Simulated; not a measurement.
NbB₂ in space group P6/mmm (No. 191; B on 2d, Nb on 1a) at seven volumes, PBE (plane waves, PAW), shape and atoms relaxed at each. One row is withheld.

| V (Å³/atom) | P (GPa) |
|---|---|
| 8.447 | ? |
| 8.726 | 20.06 |
| 9.004 | 9.27 |
| 9.283 | 0.00 |
| 9.561 | -7.97 |
| 9.840 | -14.81 |
| 10.118 | -20.69 |

**Question.** Fit the shown pressures and predict the withheld one.

**Answer.** P = (3/2)B₀(x^(7/2) − x^(5/2))[1 + (3/4)(B′ − 4)(x − 1)] with x = (V₀/V)^(2/3). Least squares on the six rows gives V₀ = 9.283 Å³/atom, B₀ = 286 GPa, B′ = 4.07. At V = 8.447, x = 1.0649 and P = 32.71 GPa. The run itself gave 32.63 GPa.

The workflow started from an entry of the Crystallography Open Database (COD). Whether it is the stable phase at ambient conditions was not checked. The cell was relaxed with PBE under the symmetry of its start; its stability against distortions is not shown here. No spin polarisation was allowed.

Potentials: the later of the program's two PAW sets.
